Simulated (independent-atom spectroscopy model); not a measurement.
k-ratios are calculated against notional pure-element standards by Monte Carlo with 8000 tracks; absorption is included, secondary fluorescence is not, and H to Be give no line.

Q: At 15 keV and take-off angle 40° a compound of density 5.244 g/cm³ gives the k-ratios Hf Lα 0.241, I Lα 0.727. It holds only these elements. What is its simplest formula?

A: The composition follows by iterating the matrix correction: HfI₄, with mass fractions Hf 26.0 %, I 74.0 %. The matrix corrections, mass fraction over k-ratio, are Hf 1.08, I 1.02; the escaping fractions of the generated X-rays are Hf 0.96, I 0.89.

Run: 0.60 s of CPU time on 1 thread of Intel(R) Xeon(R) Processor @ 2.60GHz (shared host), peak memory 0.87 GiB. The time includes the standards where they had not yet been cached.
